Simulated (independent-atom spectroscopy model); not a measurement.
# Eu₃B₂Pt₇: X-ray fluorescence

Material: Eu₃B₂Pt₇, density 15.046 g/cm³ (from a cell in the Crystallography Open Database). Calculated with the Sherman equation for a thick sample under monochromatic light: primary fluorescence only, ideal detector. Only a fixed set of main lines is modelled (Kα, Kβ; from Sc Lℓ, Lη, Lα, Lβ1-4,6,15, Lγ1-3; from Gd Mα and Mβ, which are rough), and Siegbahn partners within 80 eV are merged at their weighted mean. Lines under 1 keV or 0.3 % are left out.

Conditions: 59.54 keV photons, incidence 60°, take-off 40° from the surface.

```
energy (keV)  assignment  relative intensity  depth (μm)
       5.843    Eu Lα1,2                0.62         1.1
       6.457      Eu Lβ1                0.43         1.4
       9.443      Pt Lα1                 2.0         2.4
      10.854      Pt Lβ4                0.39         3.4
      11.071      Pt Lβ1                 1.8         3.6
      11.235      Pt Lβ3                0.49         3.7
      11.248   Pt Lβ2,15                0.64         3.7
      40.902      Eu Kα2                53.9          29
      41.542      Eu Kα1               100.0          30
      46.905      Eu Kβ3                12.9          36
      47.038      Eu Kβ1                25.0          36
      48.253      Eu Kβ2                 8.9          38
```

The depth is the 1/e sampling depth of each line in this geometry.

No peak is listed for B: its lines are not excited, lie outside the range or fall under the cut.
